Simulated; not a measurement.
An unnamed-code run. Input:

Unnamed-code input:
```yaml
crystal:
  lattice:
    - [0.0, 2.590981903, 2.590981903]
    - [2.590981903, 0.0, 2.590981903]
    - [2.590981903, 2.590981903, 0.0]
  atoms:
    - { symbol: S, position: [0.0, 0.0, 0.0] }
    - { symbol: Mg, position: [0.5, 0.5, 0.5] }
kpoints:
  mp_grid: { grid: [9, 9, 9] }
basis: { xc_grid: 2 }
hamiltonian:
  xc: pbesol
  pseudopotentials: { kind: paw }
scf:
  occupations: { method: gaussian, width: 0.01 }
relax:
  f_tol: 0.002
  max_steps: 60
  cell: { stress_tol: 0.015 }
output: { eigenvalues: true }
```

Output (shortened):

```
Relaxation: its limit of steps is 60 (relax.max_steps)
Pseudopotentials: kind: paw
Pseudopotential: S, paw, valence charge 6
Pseudopotential: Mg, paw, valence charge 10
Functional definition: PBEsol
Crystal: 2 atoms, lattice volume = 34.787 Å³
Basis set: ecut = 420 eV, 645 PW (Γ), exchange–correlation on 50×50×50 points (8 copies of the dense FFT grid, shifted against one another)
Bands: 12, of which v1, the nominal top of the filled ones, is band 8 counted from 1 (7 counted from 0)
Symmetry: 48 space group operations
Space group: Fm-3m (ITA 225), of the structure as read, at distance tolerance 3.3e-5 Å
k-points: 35 of 729
PAW frozen core: S, regenerated for the run's functional, and the local potential with it
PAW frozen core: Mg, regenerated for the run's functional, and the local potential with it
Initial wavefunctions: pseudopotential atomic-orbital guess
Eigensolver: davidson
Functional: x = pbesol(κ = 0.804, μ = 0.12345679012345678), c = pbesol(β = 0.046)
SCF iter   1: F=—  HF=-2799.920862 eV  |F-HF|=—  |Δ(HF+E_count)|=         —  Δρ=3.78e-3  dr2=6.82e-3  ethr=1.77e-3  ⟨swp⟩=7.0  Hψ=2627  notcnv=0
all-band conjugate gradients solve this SCF's bands
preconditioner: auto → none
SCF iter   2: F=—  HF=-2799.917857 eV  |F-HF|=—  |Δ(HF+E_count)|=   3.01e-3  Δρ=1.19e-3  dr2=3.78e-4  ethr=4.27e-5  ⟨swp⟩=2.1  Hψ=966  notcnv=0
SCF iter   3: F=—  HF=-2799.917846 eV  |F-HF|=—  |Δ(HF+E_count)|=   1.01e-5  Δρ=3.55e-4  dr2=2.26e-5  ethr=2.36e-6  ⟨swp⟩=2.3  Hψ=704  notcnv=0
SCF iter   4: F=—  HF=-2799.917833 eV  |F-HF|=—  |Δ(HF+E_count)|=   1.39e-5  Δρ=4.87e-5  dr2=1.00e-6  ethr=1.41e-7  ⟨swp⟩=1.4  Hψ=476  notcnv=0
iter 5 did not close the SCF: its close was put off for the readings that it lacked (scf_convergence_deferred on its scf_iter line)
SCF iter   5: F=-2799.917832 eV  HF=-2799.917832 eV  |F-HF|=1.31e-8  |Δ(HF+E_count)|=   3.75e-8  Δρ=7.31e-6  dr2=1.96e-8  ethr=6.25e-9  ⟨swp⟩=2.0  Hψ=549  notcnv=0
SCF iter   6: F=-2799.917832 eV  HF=-2799.917832 eV  |F-HF|=5.19e-9  |Δ(HF+E_count)|=   2.03e-9  Δρ=3.40e-6  dr2=6.96e-9  ethr=1.22e-10  ⟨swp⟩=2.1  Hψ=1362  notcnv=0
SCF 1 converged in 6 iterations: F = -2799.917832 eV  dr2 = 6.96e-9
relax step   1: F+E_penalty+E_count = -2799.91783246 eV  Δ(F+E_penalty+E_count) = +0.000e0 eV  max|allowed force component| = 0.0 eV/Å  Δτ_max = 0.0000 Å  P = +0.002 GPa  Ω = 34.787 Å³  (6 SCF iters, dr2 threshold 1.00e-7 eV, accepted)
Crystal: 2 atoms, lattice volume = 34.787 Å³
Initial density: handed on by an earlier stage of this run
Initial wavefunctions: pseudopotential atomic-orbital guess (no wavefunctions were taken with the density)
iter 1 solved again at ethr=4.76e-6 eV; its pass at ethr=3.10e-3 eV (dr2=7.61e-4 eV) is discarded
SCF iter   1: F=—  HF=-2799.917859 eV  |F-HF|=—  |Δ(HF+E_count)|=         —  Δρ=7.86e-6  dr2=1.47e-8  ethr=4.76e-6  ⟨swp⟩=2.1  Hψ=3424  notcnv=0
preconditioner: auto → none
SCF iter   2: F=—  HF=-2799.917832 eV  |F-HF|=—  |Δ(HF+E_count)|=   2.65e-5  Δρ=4.75e-6  dr2=2.62e-9  ethr=9.17e-11  ⟨swp⟩=4.1  Hψ=1009  notcnv=0
SCF iter   3: F=—  HF=-2799.917832 eV  |F-HF|=—  |Δ(HF+E_count)|=   2.47e-9  Δρ=2.50e-6  dr2=6.26e-10  ethr=1.64e-11  ⟨swp⟩=2.0  Hψ=560  notcnv=0
SCF iter   4: F=—  HF=-2799.917832 eV  |F-HF|=—  |Δ(HF+E_count)|=  5.33e-10  Δρ=1.28e-6  dr2=1.76e-10  ethr=3.92e-12  ⟨swp⟩=2.0  Hψ=674  notcnv=0
SCF iter   5: F=—  HF=-2799.917832 eV  |F-HF|=—  |Δ(HF+E_count)|=  2.29e-10  Δρ=3.11e-7  dr2=1.09e-11  ethr=1.10e-12  ⟨swp⟩=2.0  Hψ=560  notcnv=0
SCF iter   6: F=-2799.917832 eV  HF=-2799.917832 eV  |F-HF|=1.82e-12  |Δ(HF+E_count)|=  1.50e-11  Δρ=7.61e-8  dr2=6.66e-13  ethr=1.00e-12  ⟨swp⟩=3.5  Hψ=1562  notcnv=0
SCF 2 converged in 6 iterations: F = -2799.917832 eV  dr2 = 6.66e-13
relax step   2: F+E_penalty+E_count = -2799.91783246 eV  Δ(F+E_penalty+E_count) = -2.738e-9 eV  max|allowed force component| = 0.0 eV/Å  Δτ_max = 0.0000 Å  P = +0.002 GPa  Ω = 34.787 Å³  stress off target by 2.00e-3 GPa  SCF on the basis re-selected at this cell (its energy is not comparable with the rows above)  (6 SCF iters)
basis re-selected at this cell: Δ(F+E_penalty+E_count) = -2.738e-9 eV, ΔP =  0.000 GPa vs the last step
the relaxation is at rest under the 48 symmetry operations that the run kept from its start: a minimum is not shown …
SCF converged after 6 iterations
Free energy (F): -2799.917832 eV
Harris-Foulkes:  -2799.917832 eV  (|F-HF|=1.82e-12)
Internal energy: -2799.917832 eV  (E = F + TS)
E sigma→0 (E₀):  -2799.917832 eV
Fermi energy:    7.906068 eV
--- Per-component energies (eV) ---
  E_band       = -328.624119
  E_kinetic    = 185.158195
  E_local      = -1659.539870  (includes V_loc(G=0)·N_el)
  E_nonlocal   = 124.265404
  E_hartree    = 590.229935
  E_xc         = -126.442315
  E_vxc        = -126.748267  (∫ρ·V_xc dr)
  E_paw        = -865.672480  (= ΣΔE_a)
  E_vpaw       = -32.219483  (= ΣTr[D̂ρ^β])
  E_aug_tail   = -0.000003  (compensation charges beyond the density's cutoff)
  E_ewald      = -1048.037510
  E_core_change = 0.120812  (= ΣΔE_core)
  E_smearing   =  0.000000  (= −TS)
  E_closure    = 0.000000  (closes the sum)
  Σ components = -2799.917832   (vs F -2799.917832, Δ=0.00e0)
  [band-id]    e_kinetic+e_local+e_nonlocal+2·e_hartree+e_vxc+e_vpaw+e_augmentation_tail = -328.624153   (vs E_band -328.624119, Δ=-3.45e-5)
--- Forces (eV/Å), atoms counted from 1 ---
  atom   1  S      0.00000000     0.00000000     0.00000000
  atom   2  Mg     0.00000000     0.00000000     0.00000000
  max |Σ_I F_I| component: 0.0 eV/Å
--- Stress (GPa, compression-positive) ---
        0.001999       0.000000       0.000000
        0.000000       0.001999       0.000000
        0.000000       0.000000       0.001999
  P = ⅓ Tr σ = 0.0020 GPa (0.020 kbar)
  The stress holds the Pulay correction. Without it, at fixed plane waves, as pw.x and ABINIT print it: P = -0.0035 GPa
  The stress includes an estimate of the error left by incomplete SCF convergence (largest component 0.0000 GPa).
--- Band table (eV; the first three rows and the last of 35) ---
  k-point 0: bands = ["-67.8172", "-34.7576", "-34.7576", "-34.7576", "-6.2741", "6.4777", "6.4777", "6.4777", "10.1679", "14.2831", "14.2831", "14.2831"]
  k-point 1: bands = ["-67.8171", "-34.7585", "-34.7578", "-34.7578", "-6.1497", "5.5887", "6.3930", "6.3930", "10.8545", "13.9978", "14.5032", "14.5032"]
  k-point 2: bands = ["-67.8170", "-34.7606", "-34.7580", "-34.7580", "-5.8041", "3.9955", "6.1968", "6.1968", "11.3742", "14.3536", "14.3536", "14.4175"]
  k-point 34: bands = ["-67.8167", "-34.7627", "-34.7618", "-34.7602", "-4.5186", "2.8313", "3.4083", "4.3018", "11.6459", "13.7281", "14.0881", "15.5243"]
  band table: 12 of 12 bands, residual norms ≤ 1.0e-3 eV
--- Relaxed structure (1 steps of the walk, 1 accepted, 1 SCFs on fresh bases) ---
  F+E_penalty+E_count = -2799.91783246 eV   max|allowed force component| = 0.0 eV/Å   (the final SCF, on the basis selected at the relaxed cell)
to start a new deck from the relaxed geometry:
  cell:  # Å, volume = 34.7875 Å³
    - [0.0, 2.590981903, 2.590981903]
    - [2.590981903, 0.0, 2.590981903]
    - [2.590981903, 2.590981903, 0.0]
  atoms:
    - { symbol: S, position: [0.0, 0.0, 0.0] }
    - { symbol: Mg, position: [0.49999999999999994, 0.49999999999999994, 0.49999999999999994] }
```

Cost: around 1.4 core-seconds (rough) on shared cores.

The cell was relaxed with PBEsol under the symmetry of its start.

Potentials: the later of the program's two PAW sets.

The unnamed code is a plane-wave DFT program.
